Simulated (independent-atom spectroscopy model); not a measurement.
Microprobe k-ratios of AlBW

Material: AlBW, density 10.663 g/cm³ (from a cell in the Crystallography Open Database). k-ratios are calculated against notional pure-element standards by Monte Carlo with 8000 tracks; absorption is included, secondary fluorescence is not, and H to Be give no line. Absorption of lines under 1 keV comes from tables that are poor there, so their k-ratios are uncertain by tens of per cent; lines near an edge of the matrix are ill-defined too.

Beam 25 keV at normal incidence, take-off angle 52.5°.

| line | mass share (%) | k-ratio | k / mass fraction | escaping fraction | mean depth (nm) |
| --- | --- | --- | --- | --- | --- |
| Al Kα | 12.2 | 0.0951 | 0.78 | 0.52 | 400 |
| B Kα | 4.9 | 0.0172 | 0.35 | 0.03 | 430 |
| W Lα | 83.0 | 0.776 | 0.94 | 0.95 | 300 |

Run: 1.0 s of CPU time on 1 thread of Intel(R) Xeon(R) Processor @ 2.60GHz (shared host), peak memory 0.87 GiB. The time includes the standards where they had not yet been cached.
